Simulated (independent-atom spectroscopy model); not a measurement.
Calculated: angle-resolved photoelectron peak ratio of a uniform film on a substrate, with effective attenuation lengths from TPP-2M inelastic mean free paths (nominal band gaps) corrected for elastic scattering by the single-scattering albedo, Dirac-Hartree-Slater cross sections, magic-angle geometry in the dipole approximation. Angles are from the surface normal. Film CdTe (5.63 g/cm³) on Si (2.33 g/cm³), photon energy 1486.7 eV, peaks Te 3d5/2 (film) and Si 2s (substrate).

Attenuation lengths: 1.55 nm for the film peak in the film, 2.13 nm for the substrate peak in the film and 2.75 nm in the substrate.

Problem. The model is R = R∞·[1 − exp(−d/(L_f cos θ))]/exp(−d/(L_s cos θ)), with L_f and L_s the lengths of the film and substrate peaks in the film, and R∞ = 2.964 the ratio of the two bulk signals. How thick is the film?

```csv
emission angle (°),film/substrate ratio
0,8.69
10,8.91
20,9.64
30,11.1
40,13.9
45,16.3
50,19.9
55,25.8
```

Solution. d = 2.7 nm. At normal emission 1 − exp(−d/L_f) = 0.824 and exp(−d/L_s) = 0.281, which gives R ≈ 8.69.
